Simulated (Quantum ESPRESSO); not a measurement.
pw.x input (Quantum ESPRESSO 7.5; PBE, PseudoDojo stringent norm-conserving files, scalar-relativistic):

```
&CONTROL
  calculation = 'scf'
  pseudo_dir = './pseudo'
  outdir = './out'
  tprnfor = .true.
  tstress = .true.
/
&SYSTEM
  ibrav = 0
  nat = 8
  ntyp = 3
  ecutwfc = 114.0
  ecutrho = 456.0
  occupations = 'smearing'
  smearing = 'fd'
  degauss = 0.002
  nbnd = 30
/
&ELECTRONS
  conv_thr = 8e-10
/
ATOMIC_SPECIES
N 14.0070 N.upf
Al 26.9815 Al.upf
Ga 69.7230 Ga.upf
CELL_PARAMETERS angstrom
  5.043500392000   0.000000000000  -0.000202335000
  0.000000000000   3.130100114000   0.000000000000
 -0.003574227000   0.000000000000   5.417855407000
ATOMIC_POSITIONS crystal
N   0.111130593800   0.000000000000   0.666344897300
N   0.122512738700   0.500000000000   0.167209759000
N   0.625107458500   0.500000000000   0.840259665300
N   0.623172520100   0.000000000000   0.326227834700
Al   0.500213902000   0.500000000000   0.167387898000
Al   0.000954392900   0.500000000000   0.834904370900
Al   0.001049111700   0.000000000000   0.331643558800
Ga   0.499459282400   0.000000000000   0.666222016200
K_POINTS automatic
6 8 6 0 0 0
```

End of the output:

```
     total energy              =    -594.23683446 Ry
     estimated scf accuracy    <       0.00000019 Ry
     total energy              =    -594.23683455 Ry
     estimated scf accuracy    <       0.00000005 Ry
     total energy              =    -594.23683456 Ry
     estimated scf accuracy    <          6.7E-09 Ry
[...]
     the Fermi energy is    10.1946 ev
!    total energy              =    -594.23683456 Ry
     estimated scf accuracy    <          6.5E-10 Ry
     smearing contrib. (-TS)   =       0.00000000 Ry
     internal energy E=F+TS    =    -594.23683456 Ry
     The total energy is F=E-TS. E is the sum of the following terms:
     one-electron contribution =    -529.56825891 Ry
     hartree contribution      =     284.50289782 Ry
     xc contribution           =     -83.45424269 Ry
     ewald contribution        =    -265.71723077 Ry
     convergence has been achieved in  13 iterations
     Forces acting on atoms (cartesian axes, Ry/au):
     atom    1 type  1   force =    -0.00413899    0.00000000   -0.00002035
     atom    2 type  1   force =     0.00010934    0.00000000   -0.00001841
     atom    3 type  1   force =     0.00291266    0.00000000    0.00438860
     atom    4 type  1   force =     0.00141678    0.00000000   -0.00404438
     atom    5 type  2   force =     0.00050649    0.00000000   -0.00044208
     atom    6 type  2   force =    -0.00065834    0.00000000    0.00008728
     atom    7 type  2   force =    -0.00024854    0.00000000   -0.00003164
     atom    8 type  3   force =     0.00010061    0.00000000    0.00008098
     Total force =     0.008014     Total SCF correction =     0.000026
     Computing stress (Cartesian axis) and pressure
          total   stress  (Ry/bohr**3)                   (kbar)     P=       38.32
   0.00026262   0.00000000   0.00000108           38.63        0.00        0.16
   0.00000000   0.00025814   0.00000000            0.00       37.97        0.00
   0.00000108   0.00000000   0.00026078            0.16        0.00       38.36
```
In a gapped system the printed Fermi energy is only some level inside the gap.

Spin-orbit coupling is not included.

Geometry relaxed with PBEsol.
